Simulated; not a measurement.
Geometry optimisation: input, command and trajectory.

```yaml
crystal:
  lattice:
    - [-2.0964856239, 2.0964856239, 4.4235880792]
    - [2.0964856239, -2.0964856239, 4.4235880792]
    - [2.0964856239, 2.0964856239, -4.4235880792]
  atoms:
    - { symbol: Hg, position: [0.75, 0.25, 0.5] }
    - { symbol: Hg, position: [0.25, 0.75, 0.5] }
    - { symbol: Hg, position: [0.5, 0.5, 0.0] }
    - { symbol: Ni, position: [0.0, 0.0, 0.0] }
basis:
  ecutwfc: 420
kpoints:
  mp_grid: { grid: [14, 14, 14] }
hamiltonian:
  xc: pbe
scf:
  occupations: { method: gaussian, width: 0.1 }
output:
  forces: true
  stress: true
  eigenvalues: true
relax:
  adjacent_minimum: "off"
  f_tol: 0.01
  max_steps: 60
  cell: { stress_tol: 0.1 }
```

```bash
dft run input.yaml --threads 1 --pin off --max-ram 2560MiB --backend cpu --events-out ev --progress --plain --runs-dir out
```

The calculation used DFT PBE, scalar-relativistic, plane waves, PAW.

Of 5 frames 4 are shown, positions in Å and forces in eV/Å; the SCF threshold varies from step to step. Steps run on the plane waves of an earlier cell, with a Pulay correction in the pressure. The basis is chosen afresh for the last frame, the zero of the energies, and at times for earlier ones too; energy and pressure step there, also at an unchanged geometry. The mark taken_back stands on steps that the optimiser undid.

```xyz
4
Lattice="-2.0965 2.0965 4.4236 2.0965 -2.0965 4.4236 2.0965 2.0965 -4.4236" Properties=species:S:1:pos:R:3:forces:R:3 pbc="T T T" step=1 free_energy_over_end_meV_per_atom=1.07 pressure_GPa=0.15
Hg    0.0000    2.0965    2.2118    0.0000    0.0000    0.0000
Hg    2.0965    0.0000    2.2118    0.0000    0.0000    0.0000
Hg    0.0000    0.0000    4.4236    0.0000    0.0000    0.0000
Ni    0.0000    0.0000    0.0000    0.0000    0.0000    0.0000
4
Lattice="-2.0908 2.0908 4.4654 2.0908 -2.0908 4.4654 2.0908 2.0908 -4.4654" Properties=species:S:1:pos:R:3:forces:R:3 pbc="T T T" step=2 free_energy_over_end_meV_per_atom=0.37 pressure_GPa=-0.10
Hg    0.0000    2.0908    2.2327    0.0000    0.0000    0.0000
Hg    2.0908    0.0000    2.2327    0.0000    0.0000    0.0000
Hg    0.0000    0.0000    4.4654    0.0000    0.0000    0.0000
Ni    0.0000    0.0000    0.0000    0.0000    0.0000    0.0000
4
Lattice="-2.0603 2.0603 4.5512 2.0603 -2.0603 4.5512 2.0603 2.0603 -4.5512" Properties=species:S:1:pos:R:3:forces:R:3 pbc="T T T" step=3 free_energy_over_end_meV_per_atom=1.13 pressure_GPa=0.84 taken_back
Hg    0.0000    2.0603    2.2756    0.0000    0.0000    0.0000
Hg    2.0603    0.0000    2.2756    0.0000    0.0000    0.0000
Hg    0.0000    0.0000    4.5512    0.0000    0.0000    0.0000
Ni    0.0000    0.0000    0.0000    0.0000    0.0000    0.0000
4
Lattice="-2.0815 2.0815 4.5073 2.0815 -2.0815 4.5073 2.0815 2.0815 -4.5073" Properties=species:S:1:pos:R:3:forces:R:3 pbc="T T T" step=5 free_energy_over_end_meV_per_atom=0.00 pressure_GPa=-0.08
Hg    0.0000    2.0815    2.2536    0.0000    0.0000    0.0000
Hg    2.0815    0.0000    2.2536    0.0000    0.0000    0.0000
Hg    0.0000    0.0000    4.5073    0.0000    0.0000    0.0000
Ni    0.0000    0.0000    0.0000    0.0000    0.0000    0.0000
```

It took 4.1 min on 1 thread of Arm Neoverse V2, on a shared host, peak memory 0.83 GiB.

Spin–orbit coupling is left out, which can shift energies with elements as heavy as these. Spin polarisation was left out, and a magnetic state may lie lower.